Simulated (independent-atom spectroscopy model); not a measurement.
X-ray reflectivity of Ag / LiNbO₃ / Si

Model calculation of the specular X-ray reflectivity by Parratt recursion with Névot-Croce roughness and Henke factors; no beam divergence or background; θ is the grazing angle of incidence, not 2θ. Photon energy 10000 eV; layers from the top.

```
 layer  density (g/cm³)  thickness (nm)  roughness of its top (nm)
    Ag             9.21            17.2                       0.61
LiNbO₃              4.1            22.3                       0.89
    Si             2.33       substrate                       0.81
```

(θ (°), log₁₀ R): (0.070, -0.01), (0.090, -0.02), (0.110, -0.02), (0.130, -0.02), (0.150, -0.03), (0.170, -0.03), (0.190, -0.04), (0.210, -0.05), (0.230, -0.05), (0.250, -0.07), (0.270, -0.08), (0.290, -0.11), (0.310, -0.15), (0.330, -0.26), (0.350, -0.45), (0.370, -0.88), (0.390, -1.59), (0.410, -1.27), (0.430, -1.16), (0.450, -1.26), (0.470, -1.39), (0.490, -1.58), (0.510, -2.01), (0.530, -2.56), (0.550, -2.19), (0.570, -1.99), (0.590, -2.01), (0.610, -2.06), (0.630, -2.09), (0.650, -2.22), (0.670, -2.56), (0.690, -3.06), (0.710, -2.98), (0.730, -2.78), (0.750, -2.76), (0.770, -2.74), (0.790, -2.67), (0.810, -2.68), (0.830, -2.86), (0.850, -3.20), (0.870, -3.46), (0.890, -3.45), (0.910, -3.46), (0.930, -3.47), (0.950, -3.34), (0.970, -3.23), (0.990, -3.25), (1.010, -3.42), (1.030, -3.65), (1.050, -3.77)

The reflectivity stays below one half from 0.35° on. Away from its ends the grid shows 4 minima deeper than 0.02 in log₁₀ R, and log₁₀ R is -3.8 at 1.05°.
